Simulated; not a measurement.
## LiAc₃

Method: PBEsol, scalar-relativistic; no spin polarisation; PAW, 600 eV, Γ-centred 6×6×6 mesh, 0.05 eV Gaussian smearing; PAW files: the program's generated set soft_2.

```
Ac Li
1.0
     5.33625    0.00000    0.00000
     0.00000    5.33625    0.00000
     0.00000    0.00000    5.33625
Ac Li
3 1
Direct
  0.50000 0.00000 0.50000
  0.00000 0.50000 0.50000
  0.50000 0.50000 0.00000
  0.00000 0.00000 0.00000
```

The chain of runs began from a structure of the Materials Project database, expanded in volume; all values here are this work's own. Such entries can be computed or ordered models and not known phases.

At this volume the pressure is -0.12 GPa; it isn't quite the equilibrium of this level of theory.

The cell has space group Pm-3m (read at 0.01 Å). In it the stress is -0.12, -0.12, -0.12, 0.00, 0.00, 0.00 GPa and the largest force component 0.000 eV/Å. Each change below starts from this cell, without further relaxation. Stress is in GPa, positive in compression, in the order xx, yy, zz, yz, xz, xy; energies are counted from the cell above and are free energies with the smearing's entropy, which match forces and stress in a metal.

Question: One atom was moved along a Cartesian axis, and these forces appeared. Which atom, and about how far?
| atom | Fx (eV/Å) | Fy | Fz |
| --- | --- | --- | --- |
| Ac1 | 0.047 | 0.000 | 0.000 |
| Ac2 | 0.038 | 0.000 | 0.000 |
| Ac3 | 0.047 | 0.000 | 0.000 |
| Li4 | -0.133 | 0.000 | 0.000 |

Answer: Atom 4 (Li) is moved by 0.12 Å along x; the energy changes by 7.9 meV per cell.

Question: A single strain component, atoms carried along, gave the stress -0.63, -0.49, -0.49, 0.00, 0.00, 0.00. Which component, and about how large?

Answer: An engineering strain of 2 % in xx; the energy changes by 7.1 meV per cell.

These numbers lack spin–orbit coupling.

Time and hardware: 3 timed runs behind this (PBEsol single point; inputs of 4 atoms) needed 10 to 31 s of wall time each, on 4 threads (processor not recorded). The program was a development build.
